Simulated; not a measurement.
Starting cell, FeS2 (marcasite type, space group Pnnm):

```
CELL_PARAMETERS angstrom
      4.36732     0.00000     0.00000
      0.00000     5.33312     0.00000
      0.00000     0.00000     3.34446
ATOMIC_POSITIONS crystal
  Fe 0.00000 0.00000 0.00000
  Fe 0.50000 0.50000 0.50000
  S  0.20715 0.37442 0.00000
  S  0.70715 0.12558 0.50000
  S  0.29285 0.87442 0.50000
  S  0.79285 0.62558 0.00000
```

Scan: atom 4 (S, nearest neighbour Fe at 2.192 Å; its periodic images, 3.3 Å or more away, move with it) is displaced towards the nearest neighbour, direction (-0.413, 0.911, 0.000) in Cartesian axes, by s. The other atoms stay.

These are PBEsol (plane waves to 420 eV, PAW, scalar-relativistic) values and carry that method's errors. k mesh 6×5×8 (Γ-centred), Fermi-Dirac smearing 0.05 eV. The energy includes the smearing's −TS. Left out: 1 of 11 points, with atoms too close for the PAW data. FeS2 is run without spin polarisation. FeS2 was relaxed with its symmetry unable to fall. Relaxed FeS2 has the space group of a phase filed in the COD or a table of measured cells, and wasn't matched to it further. ΔE is measured from the undisplaced structure.

```json
[
 {"s (Å)": "-0.440", "ΔE (meV/cell)": "1516"},
 {"s (Å)": "-0.352", "ΔE (meV/cell)": "992"},
 {"s (Å)": "-0.264", "ΔE (meV/cell)": "withheld"},
 {"s (Å)": "-0.176", "ΔE (meV/cell)": "258"},
 {"s (Å)": "-0.088", "ΔE (meV/cell)": "66"},
 {"s (Å)": "0.000", "ΔE (meV/cell)": "0"},
 {"s (Å)": "0.088", "ΔE (meV/cell)": "72"},
 {"s (Å)": "0.176", "ΔE (meV/cell)": "303"},
 {"s (Å)": "0.264", "ΔE (meV/cell)": "731"},
 {"s (Å)": "0.352", "ΔE (meV/cell)": "1413"}
]
```

Question: Fit a polynomial form (powers 2, 3, 4) to the given rows and predict ΔE at s = -0.264.

Answer: Least squares on the 9 given rows: ΔE = (9010)·s² + (4867)·s³ + (5098)·s⁴, in meV/cell with s in Å; root-mean-square residual 6.1 meV/cell. At -0.264 the fit gives 563 meV/cell; the calculation gives 569 meV/cell, so the interpolation is off by -6 (-1.1 %). The quadratic term alone would give 628 meV/cell.

(A displaced cell: forces are minus the slopes of the energy, force constants its curvatures, and phonons follow from these.)
